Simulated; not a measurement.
A short materials screen. Gaps differ from one level of theory to the next, and quantities that depend exponentially on the gap inherit the difference many times over.

GaN is included as a familiar case. T = 400 K, k_BT = 0.03447 eV. HSE06 is the comparison here, not the truth.

Methods, by column: the PBEsol gap: PBEsol, on the PBEsol cell; the HSE06 gap: HSE06, on the PBEsol cell.

Runs started from generated or typed cells of the structure named: GaN; BaZrS3. Whether these are the forms stable at ambient conditions was not checked: BaO2 (I4/mmm, tI6); BaGaSnH (P3m1, hP4). Spin–orbit coupling is left out unless named; in separate runs it moves the gap by BaGaSnH (P3m1, hP4) −0.14 eV (PBEsol); it moves the gap of BaO2 (I4/mmm, tI6), GaN by under 0.05 eV; no shift is given for BaZrS3.

Model: opening = HSE06 − PBEsol; ratio = HSE06/PBEsol; n_i ∝ exp(−E_g/2k_BT), so decades = opening/(2k_BT ln 10); edge shift = 1239.8 nm × (1/first gap − 1/last gap).

| crystal | PBEsol gap (eV) | HSE06 gap (eV) | opening (eV) | ratio | change in n_i (decades) | edge shift (nm) |
|---|---|---|---|---|---|---|
| BaO2 (I4/mmm, tI6) | 2.06 | 3.78 | … | … | … | … |
| GaN (wurtzite), reference | 1.88 | 3.19 | 1.310 | 1.70 | 8.3 | 271 |
| BaZrS3 (Pnma) | 0.92 | 1.79 | … | … | … | … |
| BaGaSnH (P3m1, hP4) | 0.32 | 0.99 | 0.670 | 3.09 | 4.2 | 2620 |

Q: Fill in the missing entries.

A: 
- BaZrS3: gap opening: 1.79 − 0.92 = 0.870 eV; ratio: 1.79/0.92 = 1.95; change in n_i: 0.870/(2 × 0.03447 × 2.3026) = 5.5 decades; edge shift: 1239.8/0.92 − 1239.8/1.79 = 655 nm.
- BaO2 (I4/mmm, tI6): gap opening: 3.78 − 2.06 = 1.720 eV; ratio: 3.78/2.06 = 1.83; change in n_i: 1.720/(2 × 0.03447 × 2.3026) = 10.8 decades; edge shift: 1239.8/2.06 − 1239.8/3.78 = 274 nm.

In order of gap opening, highest first: BaO2 (I4/mmm, tI6) (1.720 ± 0.099), GaN (1.310 ± 0.099), BaZrS3 (0.870 ± 0.099), BaGaSnH (P3m1, hP4) (0.670 ± 0.099). The ± follows from allowances picked for this note (PBEsol gap 0.07 eV, HSE06 gap 0.07 eV), carried to first order and added in quadrature; ≈ joins neighbours closer than their two ± added in quadrature.

All gaps of a row belong to one cell; the dearer levels use coarser meshes. Where several phases of a formula are at hand, those over 0.1 eV/atom above the lowest were not drawn (by r²SCAN where it compared them, else by the largest value; a layered or molecular lowest phase counts only with a dispersion term); other phases could lie lower still. Crystals of Pb, Bi, Tl or Hg, those whose gap spin–orbit coupling moves by over 0.3 eV, and those of Te, I or Sb with no such test at hand were not drawn. The rows are a sample and no shortlist: familiar crystals first, some related and some not, whatever their agreement with measurement; tables with many equal figures were not kept. Limits of the draw: first gap over 0.2 eV; no magnets, V to Ni, Ru, Rh, Os or Ir; no unfamiliar magnets, and cubic perovskites only if shown or known to be stable. As a rule kept out of such tables: 4f compounds, open-shell compounds run without a Hubbard term, cells found unstable in the tests at hand, cells close to a higher symmetry, and runs set to a pressure or over 12 % in volume from the crystal's fullest run.
